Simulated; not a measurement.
**PaF₂ (fluorite structure)**

Computed with an electronic-structure code (plane waves, PAW, 420 eV cutoff): PBE+U (U_eff = 3 eV on Pa 5f), scalar-relativistic, collinear spin, Γ-centred 8×8×8 mesh, 0.05 eV Gaussian smearing; PAW files: the program's generated set soft_2.

```xyz
3
Lattice="0.0000 3.0003 3.0003 3.0003 0.0000 3.0003 3.0003 3.0003 0.0000" Properties=species:S:1:pos:R:3 pbc="T T T"
Pa    0.0000    0.0000    0.0000
F     1.5001    1.5001    1.5001
F     4.5004    4.5004    4.5004
```

The cell came from substitution into a structure type; whether the compound takes it is for experiment to say.

Magnetic state: ferromagnetic, site spin moments Pa 1.81; F 0.07 μB.

The geometry was relaxed with PBE+U and stays fixed; the gap of the first row includes a band path, the others are on their meshes. A negative pressure means that the level wants a smaller cell.

```csv
level,k-mesh,gap (eV),P (GPa),largest spin moment (μB),f electrons (Löwdin)
PBE+U (U_eff = 3 eV on Pa 5f),8×8×8,metal,0.0,1.81,2.22
```

(1) And under PBE+U (U_eff = 6 eV on Pa 5f) (8×8×8): gap, the largest spin moment, pressure?

(2) And under PBE+U (U_eff = 2 eV on Pa 5f) (8×8×8): gap, the largest spin moment, pressure?

Answers:

(1) Gap zero (metallic), pressure 2.0 GPa, largest spin moment 1.80 μB.

(2) Gap zero (metallic), pressure -0.9 GPa, largest spin moment 1.81 μB.

**Reading the ladder.**

To first order a pressure P at this geometry moves the equilibrium volume by ΔV/V ≈ P/B0, with B0 = 77 GPa from PBE+U's equation of state: PBE+U (U_eff = 6 eV on Pa 5f) 2.00/77.4 = +2.6 %, about 18.5 Å³/atom; PBE+U (U_eff = 2 eV on Pa 5f) −0.87/77.4 = −1.1 %, about 17.8 Å³/atom (from 18.00). These are estimates, not relaxations.

From U = 2 to 6 eV on Pa the pressure goes from -0.9 to 2.0 GPa, the crystal stays metallic, and the largest spin moment goes from 1.81 to 1.80 μB. A larger U localises the open shell and takes it out of the bonding, so the cell wants to grow.

No row holds spin–orbit coupling, which matters for elements this heavy.

Outside insulating oxides and halides a U of this size tends to overlocalise the f electrons and swell the cell by several per cent or more; the magnetism that it makes in a metal isn't a prediction either.

Open d and f shells can converge to several self-consistent states; this is the one that the run reached.

Pressures are a third of the stress tensor's trace.

Cost: 10 of the runs behind this (inputs of 3 atoms) needed 15 to 50 s of wall time each (median 25 s), on 2 threads (processor not recorded). Launch command: `dft run input.yaml --threads 2 --pin off --max-ram 3072MiB --backend cpu --events-out ev --progress --plain --runs-dir out`. The program was a development build.
